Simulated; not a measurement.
Relaxed-ion elastic tensor of BeMo2 (cubic Laves (MgCu2 type), Fd-3m) in GPa (Voigt order), the unnamed program at the PBEsol level (PAW); density 7.25 g/cm³, 15.35 Å³ per atom.

```tsv
	1	2	3	4	5	6
1	200	163	163	0.0	0.0	0.0
2	163	200	163	0.0	0.0	0.0
3	163	163	200	0.0	0.0	0.0
4	0.0	0.0	0.0	54.1	0.0	0.0
5	0.0	0.0	0.0	0.0	54.1	0.0
6	0.0	0.0	0.0	0.0	0.0	54.1
```

Problem. Is the crystal mechanically stable?

Solution. Yes: the smallest eigenvalue of C is 37.0 GPa.

Problem. Work out the Voigt, Reuss and Hill averages.

Solution. K_V = 176, K_R = 176, K_H = 176; G_V = 39.8, G_R = 30.6, G_H = 35.2 GPa.

Problem. Give Young's modulus, Poisson's ratio, Pugh's ratio and the universal anisotropy index.

Solution. E = 9KG/(3K + G) = 99.0 GPa; ν = 0.41; K/G = 4.99 (ductile by the Pugh limit of 1.75); A_U = 5G_V/G_R + K_V/K_R − 6 = 1.51.

Problem. Estimate the sound speeds and the Debye temperature.

Solution. v_l = √((K + 4G/3)/ρ) = 5540 m/s, v_t = √(G/ρ) = 2200 m/s, mean 2500 m/s; Θ = (h/k)(3n/4πV)^(1/3) v_m = 299 K.

Problem. Give the Zener ratio and Young's modulus along [100], [110] and [111].

Solution. A = 2C44/(C11 − C12) = 2.92; 1/E = S11 − 2(S11 − S12 − S44/2)Γ with Γ = 0, 1/4, 1/3 gives 53.7, 102, 147 GPa.

Problem. Solve the Christoffel equation for the three sound speeds along [100], [110], [111].

Solution. Eigenvalues of C_ijkl n_j n_l equal ρv². In km/s, slowest first: [100] 2.73, 2.73, 5.26; [110] 1.60, 2.73, 5.71; [111] 2.05, 2.05, 5.85.

The cell is a constructed one: a structure type filled with these elements; neither database checked (COD, Materials Project) lists it. Its standing as an ambient phase is unchecked. The cell was relaxed with PBEsol under the symmetry of its start; phonons show weakly imaginary modes. No spin polarisation was allowed. As this level gives no gap, shear constants depend on the k-mesh and smearing (Fermi–Dirac, 0.1 eV here).

Potentials: the earlier of the program's two PAW sets. The files were generated under PBE; for other functionals the program regenerates the frozen cores, and for LDA and PBEsol the local potential too.
